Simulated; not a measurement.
**Is this In3B2H3 stable against decomposition?**

Theory: DFT PBE, scalar-relativistic, plane waves, PAW. All cells share a 420 eV cutoff and Γ-centred k meshes spaced about 0.3 Å⁻¹ or finer (0.25 for metals, 2π included). No spin polarisation.

Energies over the elements count from the elements' standard structures at the same level (H₂ as a molecule), with no fitted energy shifts.

These are static total energies at zero pressure. No dispersion correction is applied, so the spacing and binding between layers, chains or molecules are poorly described (B5H9 I4mm). With hydrogen, zero-point motion can shift formation energies by some tens of meV/atom.

The competitors are the elements and 4 reference phases of this chemical system (from databases or known types: B5H9, BH3, In3B, InB), relaxed at the same level; some compounds that the part of the Crystallography Open Database at hand lists (B3H4, B3H5) aren't among them, so the margin is a lower bound.

The candidate was reached from: a relaxed cell, shaken at random and relaxed again.

```cif
data_structure
_symmetry_space_group_name_H-M 'P1'
_symmetry_Int_Tables_number 1
_cell_length_a 3.1175
_cell_length_b 4.9301
_cell_length_c 8.5794
_cell_angle_alpha 106.072
_cell_angle_beta 98.338
_cell_angle_gamma 93.029
_cell_volume 124.77
loop_
_atom_site_label
_atom_site_type_symbol
_atom_site_symmetry_multiplicity
_atom_site_Wyckoff_symbol
_atom_site_fract_x
_atom_site_fract_y
_atom_site_fract_z
_atom_site_occupancy
In1 In 1 a 0.03093 0.94768 0.23421 1
In2 In 1 a 0.79847 0.73801 0.80220 1
In3 In 1 a 0.39050 0.33246 0.99291 1
B1 B 1 a 0.40227 0.52923 0.51746 1
B2 B 1 a 0.93211 0.68733 0.51800 1
H1 H 1 a 0.92703 0.93658 0.52280 1
H2 H 1 a 0.61664 0.54731 0.39625 1
H3 H 1 a 0.40204 0.28139 0.51617 1
```

Question: Is it stable, and against what?

Answer: Not stable. Its formation energy is 0.147 eV/atom. The lowest competing mixture at this composition is this:

```json
{"phase": "In", "space group": "-", "source": "element", "share of atoms": "0.3750", "ΔE_f (eV/atom)": "-0.0017"}
{"phase": "B", "space group": "-", "source": "element", "share of atoms": "0.0417", "ΔE_f (eV/atom)": "0.000"}
{"phase": "B5H9", "space group": "I4mm (No. 107)", "source": "COD", "share of atoms": "0.5833", "ΔE_f (eV/atom)": "-0.055"}
```

The lowest database cell of In (-0.0017) lies slightly below the reference, hence the non-zero entry.

The mixture lies at -0.033 eV/atom, and the candidate lies at least 180 meV/atom above it. Phonons aren't part of this comparison. It holds B–B chains (shortest 1.70 Å).
